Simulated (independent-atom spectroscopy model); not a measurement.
Data sheet for Nd₂MgCu₂ from an independent-atom model

Density 6.281 g/cm³ (from a cell in the Crystallography Open Database); formula mass 440 g/mol; mass fractions Nd 65.6 %, Mg 5.5 %, Cu 28.9 %.

**Photon attenuation.** Calculated by the mixture rule from the Elam, Ravel and Sieber tables (narrow beam).

```
hν (keV)  μ/ρ (cm²/g)  half-value layer (mm)  photo (%)  coherent (%)  incoherent (%)
   8.048        281.5                0.00392       98.8           1.1             0.0
    11.3        156.0                0.00707       98.5           1.5             0.0
    12.6        117.1                0.00943       98.2           1.7             0.1
      20        34.08                 0.0324       96.2           3.5             0.3
      30        11.38                 0.0970       93.0           6.0             0.9
      80        3.406                  0.324       92.3           4.3             3.4
     200       0.3697                   2.99       64.9           7.7            27.3
     356       0.1435                   7.69       34.4           6.7            58.9
     511      0.09803                   11.3       19.9           4.9            75.2
     764      0.07188                   15.4       10.6           3.0            86.3
```

**Photoelectron survey.** Simulated survey. Each area is atoms × Dirac-Hartree-Slater cross section × dipole angular factor (unpolarised light) × TPP-2M mean free path, with flat transmission and tabulated elemental binding energies, so there are no chemical shifts. The TPP-2M gap parameter is set to 0, which shortens the paths if the solid is an insulator. At this photon energy non-dipole terms are ignored and TPP-2M is extrapolated. Listed are full shells bound by more than 14 eV, with kinetic energy above 150 eV and area above 1 % of the strongest (a doublet is listed only if both partners pass the cuts on binding and kinetic energy, and then whole if its stronger partner passes 1 %); Auger lines and the 2s levels of N, O and F are left out, and shallow levels are bands in real solids.

Conditions: photon energy 9251.7 eV, 54.7° between source and analyser.

| binding energy (eV) | assignment | relative intensity |
| --- | --- | --- |
| 21.1 | Nd 5p | 1.9 |
| 37.5 | Nd 5s | 1.0 |
| 75.1 | Cu 3p3/2 | 1.1 |
| 77.3 | Cu 3p1/2 | 0.59 |
| 120.5 | Nd 4d | 4.8 |
| 122.5 | Cu 3s | 2.5 |
| 224.6 | Nd 4p3/2 | 8.2 |
| 243.3 | Nd 4p1/2 | 4.9 |
| 319.2 | Nd 4s | 5.9 |
| 932.7 | Cu 2p3/2 | 7.8 |
| 952.3 | Cu 2p1/2 | 4.2 |
| 980.4 | Nd 3d5/2 | 13.3 |
| 1003.3 | Nd 3d3/2 | 9.8 |
| 1096.7 | Cu 2s | 15.6 |
| 1297.0 | Nd 3p3/2 | 35.1 |
| 1303.0 | Mg 1s | 4.2 |
| 1403.0 | Nd 3p1/2 | 20.5 |
| 1575.0 | Nd 3s | 21.7 |
| 6208.0 | Nd 2p3/2 | 100.0 |
| 6722.0 | Nd 2p1/2 | 51.4 |
| 7126.0 | Nd 2s | 32.7 |
| 8979.0 | Cu 1s | 16.2 |

**X-ray fluorescence.** Calculated with the Sherman equation for a thick sample under monochromatic light: primary fluorescence only, ideal detector. Only a fixed set of main lines is modelled (Kα, Kβ; from Sc Lℓ, Lη, Lα, Lβ1-4,6,15, Lγ1-3; from Gd Mα and Mβ, which are rough), and Siegbahn partners within 80 eV are merged at their weighted mean. Lines under 1 keV or 0.3 % are left out.

Conditions: 40 keV photons, incidence 30°, take-off 60° from the surface.

```tsv
energy (keV)	assignment	relative intensity	depth (μm)
4.633	Nd Lℓ	0.99	4.2
5.146	Nd Lη	0.55	5.4
5.228	Nd Lα1,2	33.6	5.6
5.722	Nd Lβ1	26.3	7.0
5.723	Nd Lβ4	8.5	7.1
5.829	Nd Lβ3	13.2	7.4
5.893	Nd Lβ6	0.41	7.6
6.090	Nd Lβ2,15	8.1	8.2
6.604	Nd Lγ1	2.8	4.4
6.894	Nd Lγ2,3	2.6	3.7
8.041	Cu Kα1,2	100.0	4.7
8.905	Cu Kβ1,3	17.3	6.1
```

The depth is the 1/e sampling depth of each line in this geometry.
